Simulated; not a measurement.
How far is this MgCdTeS from the hull?

Level of theory: DFT PBE, scalar-relativistic, plane waves, PAW. Settings: cutoff 420 eV, Γ-centred meshes spaced at most about 0.3 Å⁻¹, and about 0.25 Å⁻¹ or finer for metals (2π included), Gaussian smearing. No spin polarisation.

Energies over the elements count from the elements' standard structures at the same level, with no fitted energy shifts.

Temperature and zero-point effects are left out. Weakly bound directions are ill-defined at this level, which has no dispersion term (MgCdTeS P4/mmm). These runs have no spin–orbit coupling, which can matter for Te. The reference forms of S and Te are held partly by dispersion forces, which this level lacks.

The competitors are the elements and 23 reference phases of this chemical system (from databases or known types, among them Cd2S, Cd2TeS, CdS, CdS2, CdTe, Mg15Cd, Mg2Cd, Mg2TeS), relaxed at the same level; other known phases may be missing.

The candidate was reached from: SnTePbSe type (P4/mmm).

```yaml
crystal:
  lattice:
    - [3.87237, 0.00000, 0.00000]
    - [0.00000, 3.87237, 0.00000]
    - [0.00000, 0.00000, 12.11353]
  atoms:
    - { symbol: Mg, position: [0.50000, 0.50000, 0.50000] }
    - { symbol: Cd, position: [0.50000, 0.50000, 0.00000] }
    - { symbol: Te, position: [0.00000, 0.00000, 0.00000] }
    - { symbol: S, position: [0.00000, 0.00000, 0.50000] }
```

Question: Is it stable, and against what?

Answer: Not stable. Its formation energy is -0.350 eV/atom. The lowest competing mixture at this composition is this:

```
phase      space group         source  share of atoms  ΔE_f (eV/atom)
 CdTe  F-43m (No. 216)            COD          0.5000          -0.464
  MgS  Fm-3m (No. 225)  textbook type          0.5000          -1.444
```

The mixture lies at -0.954 eV/atom, and the candidate lies 0.60 eV/atom above it. The candidate matches no cell in the subsets of the Crystallography Open Database and the Materials Project at hand. A phase this far over the hull is unlikely to be made.
